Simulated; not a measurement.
ZrS2:
```
ZrS2
1.0
    3.68035     0.00000     0.00000
   -1.84018     3.18728     0.00000
    0.00000     0.00000     5.93347
Zr S
1 2
Direct
  0.00000   0.00000   0.00000
  0.33333   0.66667   0.24241
  0.66667   0.33333   0.75759
```

Relaxed with r²SCAN+D4.

**Question.** Give charges and volumes of the independent atoms from Bader basins, DFT-r²SCAN+D4 with PAW potentials.

**Answer.** 

```json
[
 {"atom": "Zr1", "Bader charge (e)": "+2.20", "Bader volume (Å³)": "12.3"},
 {"atom": "S2", "Bader charge (e)": "-1.10", "Bader volume (Å³)": "28.7"}
]
```

Space group P-3m1 (CdI2 type). The cell was relaxed with r²SCAN+D4 under the symmetry of its start. The run is not spin-polarised.

Potentials: the later of the program's two PAW sets.
